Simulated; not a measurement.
# Does relaxation matter for the field gradients of LiH with Cs replacing Li?

Start: a supercell of LiH (rock salt type, Fm-3m) built from a Materials Project structure (computed, not necessarily an observed phase), with all atoms left at the host's positions.

```cif
data_CsLi26H27
_symmetry_space_group_name_H-M 'Fm-3m'
_symmetry_Int_Tables_number 225
_cell_length_a 12.0517
_cell_length_b 12.0517
_cell_length_c 12.0517
_cell_angle_alpha 90.000
_cell_angle_beta 90.000
_cell_angle_gamma 90.000
loop_
_atom_site_label
_atom_site_type_symbol
_atom_site_symmetry_multiplicity
_atom_site_Wyckoff_symbol
_atom_site_fract_x
_atom_site_fract_y
_atom_site_fract_z
Cs Cs 4 a 0.0000 0.0000 0.0000
Li2 Li 48 h 0.1667 0.1667 0.0000
Li5 Li 32 f 0.3333 0.1667 0.1667
Li15 Li 24 e 0.5000 0.5000 0.3333
H28 H 32 f 0.1667 0.1667 0.1667
H30 H 24 e 0.5000 0.5000 0.1667
H32 H 48 i 0.5000 0.3333 0.3333
H41 H 4 b 0.5000 0.5000 0.5000
```

One atom of each set is listed; the run and its k-mesh use a cell of 54 atoms with edges of 8.52, 8.52, 8.52 Å.

Level of theory: DFT, PBE, plane waves and PAW, scalar-relativistic, 420 eV cutoff, Γ-centred 3×3×3 k-points, Fermi–Dirac smearing 0.01 eV.

The largest force at the start is 3.7 eV/Å. Relaxing the ions at fixed cell moves them by 0.430 Å at most (atom 30, H) and 0.157 Å rms.

```csv
site,moved (Å),first shell before,first shell after,V_zz before (10²¹ V/m²),η before
Cs,0.000,6 H at 2.01 Å,6 H at 2.44 Å,0.00,–
Li2,0.119,6 H at 2.01 Å,6 H at 1.93–2.12 Å,0.14,0.89
Li15,0.076,6 H at 2.01 Å,6 H at 1.65–2.01 Å,-0.070,0.00
H28,0.040,6 Li at 2.01 Å,6 Li at 1.99–2.06 Å,0.011,0.00
H30,0.430,"5 Li at 2.01 Å, 1 Cs at 2.01 Å",5 Li at 1.65–2.12 Å; also 1 Cs at 2.44 Å,0.33,0.00
H32,0.003,6 Li at 2.01 Å,6 Li at 1.93–2.01 Å,-0.013,0.66
```

Task: What are V_zz and η after the relaxation?

Result: 

```
site  V_zz after  η after  change of V_zz
  Cs        0.00        –            0.00
 Li2        0.14     0.90            0.00
Li15       -0.15     0.00           -0.08
 H28      -0.026     0.00           -0.04
 H30        0.41     0.00           +0.08
 H32      -0.050     0.88           -0.04
```

The largest change of V_zz is on H30, from 0.33 to 0.41. Other sites with |V_zz| of 0.02 or less aren't listed.

The defect repeats with the cell of 54 atoms, so it feels its images: sites between two images don't show the values beside a lone defect, and zeros or small values of η there can come from the images' arrangement. With these PAW files V_zz is typically within 2 to 3 % of all-electron values, but misses above 10 % occur on Li.
Before: Without spin–orbit coupling (the program notes it for Cs) the gradients can shift by some per cent, and by up to a factor of two, as the program warns. The cell keeps the host's lattice, where the PBE pressure is 7 GPa. The neighbours have not yet relaxed around the defect (largest force 3.7 eV/Å), so the values at and beside it are those of a strained start, not of the defect in a real crystal.
After: The relaxation keeps the site symmetry m-3m of the start, so the impurity can't leave its site; a start off the site could end lower.

Run times: of two timed runs behind this (inputs of 54 atoms), the shorter took 45 s of wall time and the longer 1.8 min, on one thread of Arm Neoverse N1. Launch command: `dft run input.yaml --threads 1 --pin off --max-ram 3072MiB --backend cpu --events-out ev --progress --plain --runs-dir out`. The machines were shared with other jobs. The program was a development build.
